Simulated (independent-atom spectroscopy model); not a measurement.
Simulated: angle-resolved photoelectron peak ratio of a uniform film on a substrate, with effective attenuation lengths from TPP-2M inelastic mean free paths (nominal band gaps) corrected for elastic scattering by the single-scattering albedo, Dirac-Hartree-Slater cross sections, magic-angle geometry in the dipole approximation. Angles are from the surface normal. Film La (5.68 g/cm³) on SiO₂ (2.2 g/cm³), photon energy 1486.7 eV, peaks La 3d5/2 (film) and O 1s (substrate).

Attenuation lengths: 1.21 nm for the film peak in the film, 1.64 nm for the substrate peak in the film and 2.59 nm in the substrate.

Q: The model is R = R∞·[1 − exp(−d/(L_f cos θ))]/exp(−d/(L_s cos θ)), with L_f and L_s the lengths of the film and substrate peaks in the film, and R∞ = 2.465 the ratio of the two bulk signals. How thick is the film?

```
emission angle (°)  film/substrate ratio
                 0                  37.2
                10                  38.9
                20                  44.6
                30                  57.5
                40                  87.3
                45                   118
                50                   174
                55                   292
```

A: d = 4.5 nm. At normal emission 1 − exp(−d/L_f) = 0.975 and exp(−d/L_s) = 0.0646, which gives R ≈ 37.2.
